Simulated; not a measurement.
TiPbO3 (cubic perovskite), relaxed and computed with several functionals (plane waves, PAW). Much of their spread follows the volume that each gives.

```tsv
functional	V (Å³/atom)	B₀ by P(V) fit (GPa)
r²SCAN	12.19	193
PBEsol	12.04	191
PBE	12.48	173
HSE06	12.07	198
LDA	11.72	?
```

Task: Fit a straight line to ln B₀ against ln V and predict the withheld value.

Result: Least squares on the 4 shown rows: ln B₀ = -3.32 × ln V + (13.542), with a scatter of 2.1 %. For LDA this gives 215. The run itself gave 206, a miss of 4.4 % of that, well beyond the scatter: the line misses something about this case.

Not the usual ambient phase: TiPbO3, cubic perovskite. Unstable at this level: TiPbO3, cubic perovskite with r²SCAN; TiPbO3, cubic perovskite with PBEsol; TiPbO3, cubic perovskite with LDA. All cells were relaxed under the symmetry of their starts (and spin orders); stability against distortions was not tested throughout. Named crystals with no word on spin ran without spin polarisation. Spin–orbit coupling is left out wherever it is not named.

Potentials: the earlier of the program's two PAW sets. The files were generated under PBE; for other functionals the program regenerates the frozen cores, and for LDA and PBEsol the local potential too.

The program is a plane-wave DFT code.
